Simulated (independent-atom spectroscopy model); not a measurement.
Model calculation of the refractive index n = 1 − δ + i β from Henke atomic scattering factors, independent atoms; the tables cover 30 eV to 30 keV.

The intended calculation: ZrH, density 5.887 g/cm³, photon energy 929.7 eV.

Task: The run returned δ = 1.049e+00 and β = 3.236e-01. What was wrong with the input?

Result: The density was typed in kg/m³, 1000 times too large, and δ and β scale with it. The sound input gives δ = 1.049e-03 and β = 3.236e-04. The typed input was:

```yaml
formula: ZrH
density: 5887   # g/cm3
photon_energy: 929.7   # eV
```
